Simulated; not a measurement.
Input:

ZrAg:
```cif
data_Ag2Zr2
_chemical_formula_sum 'Zr2 Ag2'
_space_group_name_H-M_alt 'P 1'
_space_group_IT_number 1
_cell_length_a 5.88042
_cell_length_b 5.88042
_cell_length_c 4.69617
_cell_angle_alpha 90.000
_cell_angle_beta 90.000
_cell_angle_gamma 151.694
loop_
_space_group_symop_operation_xyz
  'x, y, z'
loop_
_atom_site_label
_atom_site_type_symbol
_atom_site_fract_x
_atom_site_fract_y
_atom_site_fract_z
_atom_site_occupancy
Zr1 Zr 0.66321 0.33679 0.25000 1
Ag1 Ag 0.93005 0.06995 0.25000 1
Zr2 Zr 0.33679 0.66321 0.75000 1
Ag2 Ag 0.06995 0.93005 0.75000 1
```

This is the PBEsol-relaxed structure.

### Question
All from plane-wave PAW PBEsol, unless another level is named. Give the formation energy from the elements (no fitted shifts).

### Answer
-0.042 eV/atom.

### Question
Give the density of states at the Fermi level.

### Answer
1.1 states/eV per atom (mean over ±0.08 eV).

Space group Cmcm. The start of the workflow was typed in or built on a structure type; neither database checked (COD, Materials Project) lists it. COD files the formula under space group No. 129, so this cell is another polymorph or a model. Its standing as an ambient phase is unchecked. Symmetry was held in the PBEsol relaxation; whether a distortion lowers the energy is not shown. The run is not spin-polarised. The references are the lowest solids computed at this level, not always the standard phases. Scalar-relativistic: spin–orbit coupling is off unless named, which matters more the heavier the elements.

Potentials: the earlier of the program's two PAW sets. The files were generated under PBE; for other functionals the program regenerates the frozen cores, and for LDA and PBEsol the local potential too.
